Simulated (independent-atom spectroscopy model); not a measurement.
# X-ray reflectivity of Bi₂Se₃ / Si

Calculated: specular X-ray reflectivity by Parratt recursion with Névot-Croce roughness and Henke factors; no beam divergence or background; θ is the grazing angle of incidence, not 2θ. Photon energy 8047.8 eV; layers from the top.

| layer | density (g/cm³) | thickness (nm) | roughness of its top (nm) |
| --- | --- | --- | --- |
| Bi₂Se₃ | 6.2 | 8.26 | 0.39 |
| Si | 2.33 | substrate | 0.61 |

```
θ (°)  log₁₀ R
  0.1    -0.03
 0.15    -0.04
  0.2    -0.07
 0.25    -0.22
  0.3    -0.40
 0.35    -0.62
  0.4    -0.88
 0.45    -1.21
  0.5    -1.61
 0.55    -2.10
  0.6    -2.65
 0.65    -2.85
  0.7    -2.67
 0.75    -2.56
  0.8    -2.54
 0.85    -2.61
  0.9    -2.74
 0.95    -2.94
    1    -3.21
 1.05    -3.55
  1.1    -3.86
 1.15    -3.92
  1.2    -3.79
 1.25    -3.68
  1.3    -3.64
 1.35    -3.66
  1.4    -3.75
 1.45    -3.89
  1.5    -4.09
 1.55    -4.33
  1.6    -4.56
 1.65    -4.67
  1.7    -4.64
 1.75    -4.56
  1.8    -4.52
 1.85    -4.52
  1.9    -4.57
 1.95    -4.67
    2    -4.81
 2.05    -4.98
  2.1    -5.15
 2.15    -5.28
  2.2    -5.33
 2.25    -5.32
  2.3    -5.30
 2.35    -5.31
  2.4    -5.34
 2.45    -5.41
  2.5    -5.51
 2.55    -5.63
```

The reflectivity stays below one half from 0.3° on. Away from its ends the grid shows 4 minima deeper than 0.02 in log₁₀ R, and log₁₀ R is -5.6 at 2.55°.
